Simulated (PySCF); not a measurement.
## C4H4F2O2 (SMILES O=C1COC(F)(F)C1): properties at several levels of theory

**Molecular properties.** Dipole moment: 0.87 D (PBE/def2-TZVP, PySCF) [1]. Dipole moment: 0.91 D (ωB97X/def2-TZVP, PySCF) [1]. Highest occupied level: -6.38 eV (PBE/def2-TZVP, PySCF) [1]. Highest occupied level: -10.43 eV (ωB97X/def2-TZVP, PySCF) [1]. Orbital gap: 3.86 eV (PBE/def2-TZVP, PySCF) [1]. Orbital gap: 11.35 eV (ωB97X/def2-TZVP, PySCF) [1].

[1] gas phase, geometry r2SCAN-D4/def2-SVP.

Each value carries the errors of the level beside it; levels differ from row to row.
